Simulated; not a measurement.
# Stress against strain in Ti

```yaml
crystal:
  lattice:
    - [0.00000, 2.03000, 2.03000]
    - [2.03000, 0.00000, 2.03000]
    - [2.03000, 2.03000, 0.00000]
  atoms:
    - { symbol: Ti, position: [0.00000, 0.00000, 0.00000] }
```

The cell comes from COD entry 1534878, which wasn't checked; take it as a given geometry.

These are results of DFT, LDA, all-electron LAPW, scalar-relativistic, not measurements.

Settings: a Γ-centred 15×15×15 k mesh, Fermi–Dirac smearing of 0.05 eV, basis error target 0.25 meV/atom, no spin polarisation.

The strain is applied along the Cartesian axes of the cell as listed (the other components stay zero). Fractional coordinates are held (clamped ions).

σ is the change of stress from the unstrained cell, whose pressure is -4.82 GPa (positive in compression); in σ tension is positive, so slopes are stress–strain coefficients at that pressure. In a metal the k mesh adds noise.

Only quantities that a quadratic follows smoothly over the whole series are listed; rougher ones are left out.

| εxx = εyy | σzz (GPa) | σxx (GPa) |
| --- | --- | --- |
| -0.0300 | -6.56 | -7.40 |
| -0.0100 | -1.96 | -2.31 |
| 0.0000 | 0.00 | 0.00 |
| 0.0100 | 1.77 | 2.15 |
| 0.0200 | 3.37 | 4.15 |
| 0.0300 | 4.85 | 5.98 |

Problem. Fit the series and read off the stiffness at zero strain.

Solution. Least-squares fits y = p0 + p1 x + p2 x² to the rows give σzz (GPa): p1 = 189, p2 = -950; σxx (GPa): p1 = 223, p2 = -790. So 2 C12 = 189 GPa and C11 + C12 = 223 GPa.

Problem. One run, at εxx = εyy = -0.0200, is withheld. Predict its row.

Solution. The fits give -4.18, -4.78; the run gave -4.14, -4.77.

Timing: 7 timed runs behind this took 8.1 to 13 s of wall time each (median 11 s), on one thread of Arm Neoverse V2 or Intel Xeon 6975P-C (Granite Rapids). Launch command: `dft run input.yaml --threads 1 --pin off --max-ram 3072MiB --backend cpu --events-out ev --progress --plain --runs-dir out`. The hosts were shared, and the program was a development build.
